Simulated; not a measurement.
**Is this NbH8 stable against decomposition?**

Computed with DFT PBE, scalar-relativistic, plane waves, PAW. All cells share a 420 eV cutoff and Γ-centred k meshes spaced at most about 0.3 Å⁻¹ (about 0.25 or finer for metals, 2π included). No spin polarisation.

Energies over the elements count from the elements' standard structures at the same level (H₂ as a molecule), with no fitted energy shifts.

These are static total energies at zero pressure. No dispersion correction is applied, so the spacing and binding between layers, chains or molecules are poorly described (NbH8 I4/mmm). With hydrogen, zero-point motion can shift formation energies by some tens of meV/atom.

The competitors are the elements and 2 reference phases of this chemical system (from databases or known types: NbH, NbH2), relaxed at the same level; other known phases may be missing.

The candidate was reached from: TiPt8 type (I4/mmm).

```yaml
crystal:
  lattice:
    - [-3.53979, 3.53979, 1.42511]
    - [3.53979, -3.53979, 1.42511]
    - [3.53979, 3.53979, -1.42511]
  atoms:
    - { symbol: Nb, position: [0.00000, 0.00000, 0.00000] }
    - { symbol: H, position: [0.36148, 0.36148, 0.72295] }
    - { symbol: H, position: [0.36148, 0.63852, 0.00000] }
    - { symbol: H, position: [0.63852, 0.63852, 0.27705] }
    - { symbol: H, position: [0.63852, 0.36148, 0.00000] }
    - { symbol: H, position: [0.00000, 0.26114, 0.26114] }
    - { symbol: H, position: [0.26114, 0.00000, 0.26114] }
    - { symbol: H, position: [0.00000, 0.73886, 0.73886] }
    - { symbol: H, position: [0.73886, 0.00000, 0.73886] }
```

The lowest competing mixture at this composition:

| phase | space group | source | share of atoms | ΔE_f (eV/atom) |
| --- | --- | --- | --- | --- |
| H₂ gas | - | element | 0.6667 | 0.000 |
| NbH2 | Fm-3m (No. 225) | COD | 0.3333 | -0.245 |

Question: What are the hull's energy here, the candidate's formation energy and its margin?

Answer: The hull lies at -0.082 eV/atom, the weighted sum of the last column. The candidate has 0.571 eV/atom, which is 0.65 eV/atom above it. The candidate matches no cell in the subsets of the Crystallography Open Database and the Materials Project at hand. Such a cell could exist only far from equilibrium.
